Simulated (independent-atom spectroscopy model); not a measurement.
Calculated for a thin film: kinematic factor at the mean atomic weight, Rutherford cross section in the laboratory frame with L'Ecuyer screening, area = atoms × cross section. Energy loss, isotope splitting and nuclear resonances are left out, resolution is ideal, and atoms about as light as the ion give no peak. Conditions: 2 MeV ⁷Li ions, scattering angle 150°.

Task: Every element of the compound shows at least one peak. Which elements are present, and in what ratio?

```tsv
energy (keV)	relative intensity
771	3.9
1248	14.5
1322	36.2
1434	100.0
```

In this model the signal per atom, relative to the largest, is 0.154 for the peak at 771, 0.578 for the peak at 1248, 0.723 for the peak at 1322, 1.00 for the peak at 1434.

Result: FeSiCu₂Se₄. Assignments: 771 Si, 1248 Fe, 1322 Cu, 1434 Se. Intensity over signal per atom gives Si 3.9/0.154 ≈ 25, Fe 14.5/0.578 ≈ 25, Cu 36.2/0.723 ≈ 50, Se 100.0/1.00 ≈ 100, in the ratio 1 : 1 : 2 : 4.
